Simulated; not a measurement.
**Profile along the Ta–O line in LiTaO3 (space group P4/mbm)**

LiTaO3 (space group P4/mbm)

Space group P4/mbm (No. 127); a = b = 5.3177 Å, c = 3.8871 Å, α = β = γ = 90.00°

| atom | site | symmetry | x | y | z |
|---|---|---|---|---|---|
| Li | 2c | m.mm | 0.0000 | 0.5000 | 0.5000 |
| Ta | 2a | 4/m.. | 0.0000 | 0.0000 | 0.0000 |
| O | 2b | 4/m.. | 0.5000 | 0.5000 | 0.5000 |
| O | 4g | m.2m | 0.3255 | 0.1745 | 0.0000 |

Fields along a shortest Ta–O line of a (010) plane (1.94 Å), from Ta to O, interpolated on the slice's grid (step about 0.2 Å). The numbers are results of LDA (plane waves to 420 eV, PAW, scalar-relativistic), not measurements. k mesh 6×6×9. Near the nuclei the fields are pseudised (PAW); where an atom keeps semicore shells as valence, they peak there. LiTaO3 is run without spin polarisation. LiTaO3 was relaxed with its symmetry unable to fall. Spin-orbit coupling is left out, though Ta is heavy. This structure of LiTaO3 comes from the Materials Project and wasn't matched to a measured cell, so whether it has been observed is unchecked; the measured ambient cells at hand have space group No. 161.

```json
[
 {"distance from Ta (Å)": "0.00", "valence electron density (e/Å³)": "3.25", "electron localisation function": "x"},
 {"distance from Ta (Å)": "0.19", "valence electron density (e/Å³)": "3.85", "electron localisation function": "x"},
 {"distance from Ta (Å)": "0.39", "valence electron density (e/Å³)": "4.56", "electron localisation function": "x"},
 {"distance from Ta (Å)": "0.58", "valence electron density (e/Å³)": "3.61", "electron localisation function": "0.73"},
 {"distance from Ta (Å)": "0.78", "valence electron density (e/Å³)": "1.91", "electron localisation function": "0.50"},
 {"distance from Ta (Å)": "0.97", "valence electron density (e/Å³)": "1.01", "electron localisation function": "0.23"},
 {"distance from Ta (Å)": "1.16", "valence electron density (e/Å³)": "1.17", "electron localisation function": "0.55"},
 {"distance from Ta (Å)": "1.36", "valence electron density (e/Å³)": "2.37", "electron localisation function": "0.82"},
 {"distance from Ta (Å)": "1.55", "valence electron density (e/Å³)": "4.81", "electron localisation function": "x"},
 {"distance from Ta (Å)": "1.75", "valence electron density (e/Å³)": "7.03", "electron localisation function": "x"},
 {"distance from Ta (Å)": "1.94", "valence electron density (e/Å³)": "7.71", "electron localisation function": "x"}
]
```

x: too close to a nucleus for the ELF to mean much.

Density on the Ta–O line (1.94 Å) at its density minimum, 1.0 Å from Ta: 0.97 e/Å³. ELF at that point: 0.3.
